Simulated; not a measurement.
ZnS:
```
ZnS
1.0
    3.74287     0.00000     0.00000
   -1.87143     3.24142     0.00000
    0.00000     0.00000    18.37454
Zn S
6 6
Direct
  0.33333   0.66667   0.83330
  0.66667   0.33333   0.33330
  0.66667   0.33333   0.66687
  0.33333   0.66667   0.16687
  0.00000   0.00000   0.50002
  0.00000   0.00000   0.00002
  0.33333   0.66667   0.95809
  0.66667   0.33333   0.45809
  0.66667   0.33333   0.79162
  0.33333   0.66667   0.29162
  0.00000   0.00000   0.62509
  0.00000   0.00000   0.12509
```

Relaxed with LDA. Special points in fractions of this cell's reciprocal vectors: Γ (0.000, 0.000, 0.000); M (0.500, 0.000, 0.000); K (0.333, 0.333, 0.000); A (0.000, 0.000, 0.500); L (0.500, 0.000, 0.500); H (0.333, 0.333, 0.500).

**Question.** List the band energies nearest the valence-band maximum at these points for the unnamed program at the LDA level (PAW).

**Answer.** In eV from the valence-band maximum; about four levels below and three above (degenerate sets whole), none deeper than 8.9 eV; points with the same levels are listed once.

```tsv
k	below	above
Γ	-0.27 -0.27 -0.04 0.00 0.00	2.15 3.12 3.23
M	-1.40 -1.40 -1.23 -0.97	3.22 3.30 3.39
K	-2.12 -1.72 -1.66 -1.66	4.18 4.18 4.19
A	-0.08 -0.08 -0.08 -0.08	2.65 2.65 3.17 3.17
L	-1.36 -1.36 -1.09 -1.09	3.12 3.12 3.64 3.64
H	-1.90 -1.90 -1.73 -1.73	4.42 4.42 4.56 4.56
```

Space group P6_3mc (6H polytype). The first step of the workflow began from a Materials Project structure, measured or hypothetical. Its sites differ from those of the usual phase in this space group: another stacking or structure type. The LDA relaxation kept the symmetry of its start; its stability against distortions is not shown here.

Potentials: the later of the program's two PAW sets.
